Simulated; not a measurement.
The relaxed structure here is a generated cell of Mg: the first start was made by placing the elements on the sites of a structure type, and the end was not matched to a known phase here, so it may be hypothetical. Known forms of Mg include space group No. 194.

A relaxed structure of Mg. The numbers are results of r2SCAN (plane waves to 500 eV, PAW, scalar-relativistic), not measurements.

```xyz
2
Lattice="0.0000 3.4315 3.4315 3.4315 0.0000 3.4315 3.4315 3.4315 0.0000" Properties=species:S:1:pos:R:3 pbc="T T T"
Mg     5.1473     5.1473     5.1473
Mg     3.4315     3.4315     3.4315
```

Q: Determine the symmetry and give the standard cell with its independent sites.

A: Space group Fd-3m, origin choice 1 (No. 227); a = 6.8630 Å, b = 6.8630 Å, c = 6.8630 Å, α = 90.00°, β = 90.00°, γ = 90.00°

| atom | site | symmetry | x | y | z |
|---|---|---|---|---|---|
| Mg | 8a | -43m | 0.0000 | 0.0000 | 0.0000 |

This is the diamond type.

Q: Give the shortest distances between elements (the closest pairs, up to four, under 3.6 Å).

A: Mg–Mg 2.97 Å.

| Property | Result |
|---|---|
| Volume per atom | 40.41 Å³ |
| Band gap | zero (metallic) |
| Density of states at the Fermi level | about 0.88 states/eV/atom (0.05 eV Fermi–Dirac broadening, 12×12×12 k-mesh) |

No spin polarisation in the result.

The run could not lose the symmetry of its start: the end is stationary, and may be a saddle point rather than a minimum.

All atoms sit on sites fixed by symmetry, so only the cell could relax.
